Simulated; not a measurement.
**YbGa2Pd: La on a Ga site**

Level of theory: PBEsol, no spin polarisation, scalar-relativistic; plane waves to 420 eV (PAW set soft_2), k-mesh 3×3×2 shifted by half a step.

The relaxed host crystal (no gap at this level of theory):

```cif
data_structure
_symmetry_space_group_name_H-M 'P 1'
_symmetry_Int_Tables_number 1
_cell_length_a 5.4025
_cell_length_b 5.4025
_cell_length_c 6.6499
_cell_angle_alpha 90.000
_cell_angle_beta 90.000
_cell_angle_gamma 132.404
_cell_volume 143.32
loop_
_atom_site_label
_atom_site_type_symbol
_atom_site_fract_x
_atom_site_fract_y
_atom_site_fract_z
_atom_site_occupancy
Ga1 Ga 0.86951 0.13049 0.05474 1
Ga2 Ga 0.13049 0.86951 0.55474 1
Ga3 Ga 0.13049 0.86951 0.94526 1
Ga4 Ga 0.86951 0.13049 0.44526 1
Pd1 Pd 0.29653 0.70347 0.25000 1
Pd2 Pd 0.70347 0.29653 0.75000 1
Yb1 Yb 0.58489 0.41511 0.25000 1
Yb2 Yb 0.41511 0.58489 0.75000 1
```

Supercell of 32 atoms, rows of the matrix [[-1,-1,-1],[-1,-1,1],[-1,1,0]] times the cell vectors; La on a Ga site at (0.870, 0.130, 0.055) in fractions of the cell above. Atoms are relaxed at the host's cell, from a start shaken by 0.05 Å near the defect.

Distances from the La atom (Å), by shell of the perfect crystal:

```csv
shell,perfect crystal,"relaxed, charge 0"
1 Ga,2.60,2.90
3 Pd,2.63 (2.61 to 2.64),2.81 (2.75 to 2.84)
1 Ga,2.68,2.94
2 Yb,3.01,3.09
```

```csv
charge,gap of the cell on the mesh (eV)
0,0.00
```


Caveats: 4f shell without a U, which puts 4f levels too near the Fermi level; small supercell, so energies and levels can be off by tenths of an eV; one random start near the defect, so other minima are possible.

Wall time of the runs, where recorded: PBEsol single point (32 atoms), 19 s; PBEsol cell relaxation (8 atoms), 85 s; PBEsol relaxation (32 atoms), 7.2 min. They ran on 8 threads of Arm Neoverse V1. Launch command: `dft run input.yaml --threads 8 --pin off --max-ram 14336MiB --backend cpu --events-out ev --progress --plain --runs-dir out`. The times give a sense of scale, and aren't a controlled comparison. The machines were shared, and the program was a development build.
